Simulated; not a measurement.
This Te8MoW3 structure is the end of a relaxation. The cell was found from a structure generator's guess, not taken from experiment.

These are results of an electronic-structure code, DFT PBE, scalar-relativistic, plane waves, PAW, not measurements. Cutoff 420 eV, Γ-centred mesh, Gaussian smearing, no spin polarisation.

```cif
data_structure
_symmetry_space_group_name_H-M 'P 1'
_symmetry_Int_Tables_number 1
_cell_length_a 3.5587
_cell_length_b 3.5587
_cell_length_c 30.8223
_cell_angle_alpha 90.000
_cell_angle_beta 90.000
_cell_angle_gamma 120.000
_cell_volume 338.05
loop_
_atom_site_label
_atom_site_type_symbol
_atom_site_fract_x
_atom_site_fract_y
_atom_site_fract_z
_atom_site_occupancy
Te1 Te 0.33333 0.66667 0.94114 1
Te2 Te 0.33333 0.66667 0.44136 1
Te3 Te 0.66667 0.33333 0.69076 1
Te4 Te 0.66667 0.33333 0.19151 1
Te5 Te 0.33333 0.66667 0.05886 1
Te6 Te 0.33333 0.66667 0.55864 1
Te7 Te 0.66667 0.33333 0.80849 1
Te8 Te 0.66667 0.33333 0.30924 1
Mo1 Mo 0.66667 0.33333 0.50000 1
W1 W 0.33333 0.66667 0.74963 1
W2 W 0.33333 0.66667 0.25037 1
W3 W 0.66667 0.33333 0.00000 1
```

Formation energies are uncorrected and refer to the elements' standard structures at the same level.

Task: What space group does it have?

Result: P-6m2 (No. 187), with Mo and W ordered on 2H molybdenite sites. Conventional cell: a = 3.559 Å, c = 30.822 Å. Te on its first site has 3 W at 2.74 Å; around Te on its second site lie 3 Mo at 2.74 Å; around Mo lie 6 Te at 2.74 Å; around W on a site of symmetry 3m lie 6 Te at 2.74 Å; 3 more sites not described.

Task: What is its formation energy per atom?

Result: −0.118 eV/atom. It lies below the elements, which doesn't yet make it stable against other compounds or structures.

Task: Is it a metal?

Result: No, the gap on the 12×12×1 mesh is 0.86 eV.

The last run used a 12×12×1 mesh (in the run's order of axes) for its 12-atom cell and Gaussian smearing of 0.02 eV. No dispersion correction is applied, so the spacing and binding between layers, chains or molecules are poorly described. These runs have no spin–orbit coupling, which can matter for Te and W. Kohn–Sham gaps at this level usually fall short of measured ones. The missing spin–orbit coupling can work the other way here. The reference form of Te is held partly by dispersion forces, which this level lacks. A structure relaxed within its symmetry needn't be a true minimum.

Wall-clock times with 12 atoms in the input, where recorded: PBE single point, 6 s; PBE cell relaxation (2 runs), 54 s to 1.9 min each. They ran on 4 threads of Arm Neoverse V2. Launch command: `dft run input.yaml --threads 4 --pin off --max-ram 8192MiB --backend cpu --events-out ev --progress --plain --runs-dir out`. The times give a sense of scale, and aren't a controlled comparison. The hosts were shared with other jobs. The program was a development build.
